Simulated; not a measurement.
**CoP: structures and their energies**

10 relaxations of CoP ended in 6 distinct structures. The numbers are results of PBEsol (plane waves to 420 eV, PAW, scalar-relativistic), not measurements.

| # | space group | Pearson | type | E − E(lowest) (eV/atom) | V (Å³/atom) | coordination | runs ending here |
|---|---|---|---|---|---|---|---|
| 1 | Pnma | oP8 | – | 0.00 | 11.06 | – | 5 |
| 2 | P2₁3 | cP8 | – | 0.31 | 11.00 | – | 1 |
| 3 | Pm-3m | cP2 | CsCl type | 0.52 | 10.60 | P 8 (cubic)+6, Co 8 (cubic) | 1 |
| 4 | Fm-3m | cF8 | rock salt type | 0.59 | 11.87 | P 6 (octahedral), Co 6 (octahedral) | 1 |
| 5 | Imm2 | oI12 | – | 0.70 | 11.63 | – | 1 |
| 6 | R-3m | hR6 | – | 0.75 | 11.77 | – | 1 |

Coordination numbers (neighbours up to the widest gap in distance over summed covalent radii, below 1.35; n+m marks a second, longer set; metal–metal contacts left out). All are gapless at this level. Pnma, oP8 is the lowest of the structures calculated here.

Space group Pnma (No. 62); a = 5.000 Å, b = 3.235 Å, c = 5.469 Å, α = 90.00°, β = 90.00°, γ = 90.00°

| atom | site | symmetry | x | y | z |
|---|---|---|---|---|---|
| Co | 4c | .m. | 0.0017 | 0.2500 | 0.8044 |
| P | 4c | .m. | 0.1901 | 0.2500 | 0.4172 |

Each run could gain symmetry but not lose that of its start, so entries can be saddle points. From databases, or of a type measured for this composition: Pnma, oP8; the others are generated cells (placed on structure types, drawn at random, substituted or restacked) that were not matched to a known phase here. Static energies at zero pressure. No spin polarisation in the result. A magnetic state may lie lower.
